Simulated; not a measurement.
Te$_{2}$Mo in space group P6_3/mmc (No. 194; Te on 4f, Mo on 2c), the unnamed program at the PBE+D3(BJ) level (PAW), all energies at zero smearing, with the estimated change up to a 700 eV cutoff added, with one set of potentials and settings (totals compare only within such a set). Cell of 6 atoms (4 Te, 2 Mo): -37837.099 eV.

```
element              reference phase  E (eV/atom)
-------  ---------------------------  -----------
Te       P3_221, 3 atoms in the cell   -6980.4930
Mo        Im-3m, 1 atoms in the cell   -4956.7735
```

Formation energy per atom, worked out: (-37837.099 − 4×(-6980.4930) − 2×(-4956.7735))/6 = -0.263 eV/atom (-25 kJ per mol of atoms), at 0 K, without zero-point energy or fitted corrections.

Symmetry was held in the PBE+D3(BJ) relaxation. No spin polarisation was allowed. The references are the lowest solids computed at this level, not always the standard phases. Spin–orbit coupling is left out wherever it is not named.

Potentials: the earlier of the program's two PAW sets.
